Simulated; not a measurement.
Given:

NaNbO3 (cubic perovskite)

```
NaNbO3
1.0
    7.88850     0.00000     0.00000
    3.94425     3.94425     0.00000
    3.94425     0.00000     3.94425
Na Nb O
2 2 6
Direct
  0.00000   0.00000   0.00000
  0.50000   0.00000   0.00000
  0.75000   0.50000   0.50000
  0.25000   0.50000   0.50000
  0.50000   0.50000   0.50000
  0.00000   0.50000   0.50000
  0.00000   0.50000   0.00000
  0.50000   0.50000   0.00000
  0.00000   0.00000   0.50000
  0.50000   0.00000   0.50000
```

A phonon eigenvector at R = (0.5, 0.5, 0.5) is frozen into this cell: atom i moves by Q times the vector below, so Q is the largest atomic displacement, in Å. The cell is held. It is one choice among 3 degenerate patterns. (q is in reciprocal vectors of the primitive cell; the cell shown is doubled to hold the pattern.)

```csv
atom,x,y,z
O7,0.000,1.000,0.000
O8,0.000,-1.000,0.000
O9,0.000,0.000,-1.000
O10,0.000,0.000,1.000
```

Atoms not listed stay in place.

Method: PBEsol (plane waves to 420 eV, PAW, scalar-relativistic). k mesh 8×8×8 (Γ-centred), Fermi-Dirac smearing 0.05 eV. The energy includes the smearing's −TS. NaNbO3 is run without spin polarisation. NaNbO3 was relaxed with its symmetry unable to fall. This is a high-temperature form of NaNbO3. ΔE is measured from the undisplaced structure.

The scan covers Q from -0.660 to 0.660 Å in 13 points.

Q: Is this a single well or a double well?

A: A double well: the undisplaced structure is a maximum between two minima.

Q: Which space group does the distorted structure have?

A: I4/mcm (No. 140), lowered from Pm-3m.

Q: By a smooth curve, how deep is the well, measured from the undisplaced structure?

A: 80 meV/cell, cell held fixed.

Q: What is the energy change at Q = 0.660 Å?

A: 805 meV/cell.

Q: By a smooth curve through the points, how far does the most displaced atom move to reach the deepest minimum?

A: 0.31 Å from zero.

(A displaced cell: forces are minus the slopes of the energy, force constants its curvatures, and phonons follow from these.)
